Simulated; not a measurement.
According to PBE in a plane-wave PAW code, ZrGe in the orthorhombic phase (Pnma; Zr on 4c, Ge on 4c) relaxes to a = 7.105 Å, b = 3.947 Å, c = 5.421 Å. Its formation energy from the elements is -815 meV/atom, with no fitted shifts.

Electronic character: metallic (no gap).

The first step of the workflow began from a Materials Project structure, measured or hypothetical; the Crystallography Open Database copy checked does not list it. Its standing as an ambient phase is unchecked. The cell was relaxed with PBE under the symmetry of its start; whether a distortion lowers the energy is not shown. The run is not spin-polarised. The references are the lowest solids computed at this level, not always the standard phases. Spin–orbit coupling is left out wherever it is not named.

Potentials: the earlier of the program's two PAW sets.
